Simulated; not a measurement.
Si (hcp (Mg type), space group No. 194), a = 2.6961 Å, b = 2.6961 Å, c = 4.4302 Å, α = 90.00°, β = 90.00°, γ = 120.00°.

Relaxed with PBEsol.

Q: Decompose the optical modes at the zone centre into irreducible representations, and say which are infrared and Raman allowed.

A: Point group 6/mmm: Γ_opt = B1g + E2g. Infrared: none. Raman: E2g.

Q: Assign frequencies (DFPT, PBEsol (plane waves, PAW)).

A: E2g 96i, B1g 278 cm⁻¹.

Subscripts of B labels follow the axes of the standard setting.

Space group P6_3/mmc (hcp (Mg type)). The start of the workflow was typed in or built on a structure type; the Crystallography Open Database copy checked does not list it. It is not the phase usual at ambient conditions (space group No. 227). Symmetry was held in the PBEsol relaxation. At this level the phase is dynamically unstable (imaginary phonons). As this level gives no gap, phonon frequencies hold no LO–TO term and depend on the k-mesh and smearing (Fermi–Dirac, 0.1 eV here).

Potentials: the earlier of the program's two PAW sets. The files were generated under PBE; for other functionals the program regenerates the frozen cores, and for LDA and PBEsol the local potential too.
